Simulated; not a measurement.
## antifluorite-structured Ac2Si

Computed with an electronic-structure code (plane waves, PAW, 600 eV cutoff): PBEsol, scalar-relativistic, no spin polarisation, 8×8×8 k-mesh, Gaussian smearing of 0.05 eV; PAW files: the program's generated set soft_2.

```xyz
3
Lattice="0.0000 3.7153 3.7153 3.7153 0.0000 3.7153 3.7153 3.7153 0.0000" Properties=species:S:1:pos:R:3 pbc="T T T"
Ac    1.8576    1.8576    1.8576
Ac    5.5729    5.5729    5.5729
Si    0.0000    0.0000    0.0000
```

This is a trial structure made by placing the elements on a prototype's sites, so it needn't be the stable form.

The cell has space group Fm-3m (read at 0.01 Å). In it the stress is -0.06, -0.06, -0.06, 0.00, 0.00, 0.00 GPa and the largest force component 0.000 eV/Å. Each change below starts from this cell, without further relaxation. Stress is in GPa, positive in compression, in the order xx, yy, zz, yz, xz, xy; energies are counted from the cell above and are free energies with the smearing's entropy, which match forces and stress in a metal.

**Question.** One atom was moved along a Cartesian axis, and these forces appeared. Which atom, and about how far?
```tsv
atom	Fx (eV/Å)	Fy	Fz
Ac1	0.000	0.519	0.000
Ac2	0.000	0.519	0.000
Si3	0.000	-1.038	0.000
```

**Answer.** Atom 3 (Si) is moved by 0.20 Å along y; the energy changes by 104.7 meV per cell.

**Question.** What stress follows from an engineering strain of -1 % in xz, atoms carried along?

**Answer.** -0.05, -0.05, -0.05, 0.00, 0.26, 0.00 GPa; the energy changes by 0.8 meV per cell.
```tsv
atom	Fx (eV/Å)	Fy	Fz
Ac1	0.000	0.056	0.000
Ac2	0.000	-0.056	0.000
Si3	0.000	0.000	0.000
```
The change of the stress over the strain gives a clamped-atom stiffness of about 26 GPa for this component.

For elements this heavy, spin–orbit coupling would shift levels and gaps; it isn't included here.

Run times: 3 timed runs behind this (PBEsol single point; inputs of 3 atoms) needed 8.7 to 17 s of wall time each, on 4 threads (processor not recorded). Launch command: `dft run input.yaml --threads 4 --pin off --max-ram 4096MiB --backend cpu --events-out ev --progress --plain --runs-dir out`. The program was a development build.
